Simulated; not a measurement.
A run. Input:

Input:
```yaml
crystal:
  lattice:
    - [0.0, 2.13040142, 2.13040142]
    - [2.13040142, 0.0, 2.13040142]
    - [2.13040142, 2.13040142, 0.0]
  atoms:
    - { symbol: Ti, position: [0.0, 0.0, 0.0] }
    - { symbol: C, position: [0.5, 0.5, 0.5] }
kpoints:
  mp_grid: { grid: [16, 16, 16] }
basis: { xc_grid: 2 }
hamiltonian:
  xc: lda
  pseudopotentials: { paw: { folder: ./paw }, kind: paw }
scf:
  occupations: { method: gaussian, width: 0.05 }
relax:
  f_tol: 0.002
  max_steps: 60
  cell: { stress_tol: 0.03 }
output: { eigenvalues: true }
```

Output (shortened):

```
Pseudopotential: Ti, paw, valence charge 12
Pseudopotential: C, paw, valence charge 4
Functional definition: SPW92
Crystal: 2 atoms, lattice volume = 19.338 Å³
Basis set: ecut = 420 eV, 339 PW (Γ), exchange–correlation on 48×48×48 points (8 copies of the dense FFT grid, shifted against one another)
Bands: 12, of which v1, the nominal top of the filled ones, is band 8 counted from 1 (7 counted from 0)
Symmetry: 48 space group operations
Space group: Fm-3m (ITA 225), of the structure as read, at distance tolerance 2.7e-5 Å
k-points: 145 of 4096
SCF iter   1: F=—  HF=-2696.233452 eV  |F-HF|=—  |Δ(HF+E_count)|=         —  Δρ=1.44e-1  dr2=5.13e0  ethr=3.10e-3  ⟨swp⟩=4.4  Hψ=8538  notcnv=0
preconditioner: auto → none
SCF iter   2: F=—  HF=-2695.325703 eV  |F-HF|=—  |Δ(HF+E_count)|=   9.08e-1  Δρ=5.39e-2  dr2=7.11e-1  ethr=3.10e-3  ⟨swp⟩=2.6  Hψ=3947  notcnv=0  defer=3
SCF iter   3: F=—  HF=-2695.187312 eV  |F-HF|=—  |Δ(HF+E_count)|=   1.38e-1  Δρ=5.75e-3  dr2=2.78e-3  ethr=3.10e-3  ⟨swp⟩=2.4  Hψ=2962  notcnv=0  defer=3
SCF iter   4: F=—  HF=-2695.186218 eV  |F-HF|=—  |Δ(HF+E_count)|=   1.09e-3  Δρ=1.43e-3  dr2=1.19e-4  ethr=1.74e-5  ⟨swp⟩=2.2  Hψ=4011  notcnv=0  defer=3
SCF iter   5: F=—  HF=-2695.186233 eV  |F-HF|=—  |Δ(HF+E_count)|=   1.47e-5  Δρ=2.95e-4  dr2=9.91e-6  ethr=7.46e-7  ⟨swp⟩=2.0  Hψ=2888  notcnv=0  defer=3
SCF iter   6: F=—  HF=-2695.186231 eV  |F-HF|=—  |Δ(HF+E_count)|=   1.97e-6  Δρ=2.09e-5  dr2=2.83e-8  ethr=6.25e-10  ⟨swp⟩=3.2  Hψ=6902  notcnv=0
SCF iter   7: F=-2695.186231 eV  HF=-2695.186231 eV  |F-HF|=5.46e-10  |Δ(HF+E_count)|=   5.83e-9  Δρ=2.09e-6  dr2=6.59e-10  ethr=1.77e-10  ⟨swp⟩=2.0  Hψ=5680  notcnv=0
SCF 1 converged in 7 iterations: F = -2695.186231 eV  dr2 = 6.59e-10
relax step   1: F+E_penalty+E_count = -2695.18623063 eV  Δ(F+E_penalty+E_count) = +0.000e0 eV  max|allowed force component| = 0.0 eV/Å  Δτ_max = 0.0000 Å  P = -0.020 GPa  Ω = 19.338 Å³  (7 SCF iters, dr2 threshold 1.00e-7 eV, accepted)
Crystal: 2 atoms, lattice volume = 19.338 Å³
iter 1 solved again at ethr=1.00e-9 eV; its pass at ethr=3.10e-3 eV (dr2=1.60e-7 eV) is discarded
SCF iter   1: F=—  HF=-2695.186231 eV  |F-HF|=—  |Δ(HF+E_count)|=         —  Δρ=2.03e-6  dr2=6.14e-10  ethr=1.00e-9  ⟨swp⟩=3.0  Hψ=13659  notcnv=0
preconditioner: auto → none
SCF iter   2: F=—  HF=-2695.186231 eV  |F-HF|=—  |Δ(HF+E_count)|=  6.13e-10  Δρ=7.74e-7  dr2=9.33e-11  ethr=3.84e-12  ⟨swp⟩=2.6  Hψ=2703  notcnv=0
iter 3 did not close the SCF: its close was put off for the readings that it lacked (scf_convergence_deferred on its scf_iter line)
SCF iter   3: F=-2695.186231 eV  HF=-2695.186231 eV  |F-HF|=0.00e0  |Δ(HF+E_count)|=  1.14e-11  Δρ=1.32e-7  dr2=1.42e-12  ethr=1.00e-12  ⟨swp⟩=1.9  Hψ=1919  notcnv=0
iter 4 did not close the SCF: its close was put off for the readings that it lacked (scf_convergence_deferred on its scf_iter line)
SCF iter   4: F=-2695.186231 eV  HF=-2695.186231 eV  |F-HF|=0.00e0  |Δ(HF+E_count)|=  1.82e-12  Δρ=1.87e-8  dr2=2.57e-14  ethr=1.00e-12  ⟨swp⟩=1.0  Hψ=1740  notcnv=0
iter 5 did not close the SCF: its close was put off for the readings that it lacked (scf_convergence_deferred on its scf_iter line)
SCF iter   5: F=-2695.186231 eV  HF=-2695.186231 eV  |F-HF|=4.55e-13  |Δ(HF+E_count)|=  1.36e-12  Δρ=1.64e-9  dr2=1.70e-16  ethr=1.00e-12  ⟨swp⟩=1.0  Hψ=1740  notcnv=0
iter 6 did not close the SCF: its close was put off for the readings that it lacked (scf_convergence_deferred on its scf_iter line)
SCF iter   6: F=-2695.186231 eV  HF=-2695.186231 eV  |F-HF|=4.55e-13  |Δ(HF+E_count)|=    0.00e0  Δρ=3.10e-10  dr2=1.94e-17  ethr=1.00e-12  ⟨swp⟩=1.0  Hψ=1740  notcnv=0
SCF iter   7: F=-2695.186231 eV  HF=-2695.186231 eV  |F-HF|=9.09e-13  |Δ(HF+E_count)|=  4.55e-13  Δρ=3.34e-11  dr2=1.15e-19  ethr=1.00e-12  ⟨swp⟩=1.6  Hψ=4160  notcnv=0
SCF 2 converged in 7 iterations: F = -2695.186231 eV  dr2 = 1.15e-19
relax step   2: F+E_penalty+E_count = -2695.18623063 eV  Δ(F+E_penalty+E_count) = -3.806e-10 eV  max|allowed force component| = 0.0 eV/Å  Δτ_max = 0.0000 Å  P = -0.020 GPa  Ω = 19.338 Å³  stress off target by 1.98e-2 GPa  SCF on the basis re-selected at this …
basis re-selected at this cell: Δ(F+E_penalty+E_count) = -3.806e-10 eV, ΔP =  0.000 GPa vs the last step
the relaxation is at rest under the 48 symmetry operations that the run kept from its start: a minimum is not shown …
SCF converged after 7 iterations
Stability not checked: this state was not tested for a lower state beside it, because too few of the mixer's solves of this state at the end of the SCF gave a …
Free energy (F): -2695.186231 eV
Harris-Foulkes:  -2695.186231 eV  (|F-HF|=9.09e-13)
Internal energy: -2695.185585 eV  (E = F + TS)
E sigma→0 (E₀):  -2695.185908 eV
Entropy (-TS):   -0.000645 eV (-0.323 meV/atom)
Fermi energy:    15.145044 eV
--- Per-component energies (eV) ---
  E_band       = -99.840058
  E_kinetic    = 368.730487
  E_local      = -804.693695  (includes V_loc(G=0)·N_el)
  E_nonlocal   = 88.655052
  E_hartree    = 317.541006
  E_xc         = -164.048616
  E_vxc        = -205.716072  (∫ρ·V_xc dr)
  E_paw        = -1085.397313  (= ΣΔE_a)
  E_vpaw       = -181.897770  (= ΣTr[D̂ρ^β])
  E_aug_tail   = -0.000072  (compensation charges beyond the density's cutoff)
  E_ewald      = -1416.361218
  E_core_change = 0.388783  (= ΣΔE_core)
  E_smearing   = -0.000645  (= −TS)
  E_closure    = 0.000000  (closes the sum)
  Σ components = -2695.186231   (vs F -2695.186231, Δ=0.00e0)
  [band-id]    e_kinetic+e_local+e_nonlocal+2·e_hartree+e_vxc+e_vpaw+e_augmentation_tail = -99.840058   (vs E_band -99.840058, Δ=-2.09e-9)
--- Forces (eV/Å), atoms counted from 1 ---
  atom   1  Ti     0.00000000     0.00000000     0.00000000
  atom   2  C      0.00000000     0.00000000     0.00000000
  max |Σ_I F_I| component: 0.0 eV/Å
--- Stress (GPa, compression-positive) ---
       -0.019812       0.000000       0.000000
        0.000000      -0.019812       0.000000
        0.000000       0.000000      -0.019812
  P = ⅓ Tr σ = -0.0198 GPa (-0.198 kbar)
--- Band table (eV; the first three rows and the last of 145) ---
  k-point 0: bands = ["-40.6534", "-16.9633", "-16.9633", "-16.9633", "2.7258", "15.8229", "15.8229", "15.8229", "16.9262", "16.9262", "16.9262", "17.0002"]
  k-point 1: bands = ["-40.6497", "-16.9879", "-16.9655", "-16.9655", "2.8207", "15.3754", "15.6349", "15.6349", "16.2262", "16.2262", "17.1742", "18.0260"]
  k-point 2: bands = ["-40.6393", "-17.0574", "-16.9718", "-16.9718", "3.0991", "14.4847", "14.8539", "14.8539", "16.2870", "16.2870", "17.5308", "19.1494"]
  k-point 144: bands = ["-40.5243", "-17.3393", "-17.3393", "-17.1807", "5.7129", "11.9563", "11.9563", "12.3581", "18.1012", "18.1012", "18.9050", "20.7496"]
--- Relaxed structure (1 steps of the walk, 1 accepted, 1 SCFs on fresh bases) ---
  F+E_penalty+E_count = -2695.18623063 eV   max|allowed force component| = 0.0 eV/Å   (the final SCF, on the basis selected at the relaxed cell)
  cell:  # Å, volume = 19.3381 Å³
    - [0.0, 2.13040142, 2.13040142]
    - [2.13040142, 0.0, 2.13040142]
    - [2.13040142, 2.13040142, 0.0]
  atoms:
    - { symbol: Ti, position: [0.0, 0.0, 0.0] }
    - { symbol: C, position: [0.5000000000000001, 0.5000000000000001, 0.5000000000000001] }
```

Cost: around 7 core-seconds (rough) on shared cores.

The cell was relaxed with LDA under the symmetry of its start. The run is not spin-polarised.

Potentials: the earlier of the program's two PAW sets. The files were generated under PBE; for other functionals the program regenerates the frozen cores, and for LDA and PBEsol the local potential too.

The program is a plane-wave DFT code.
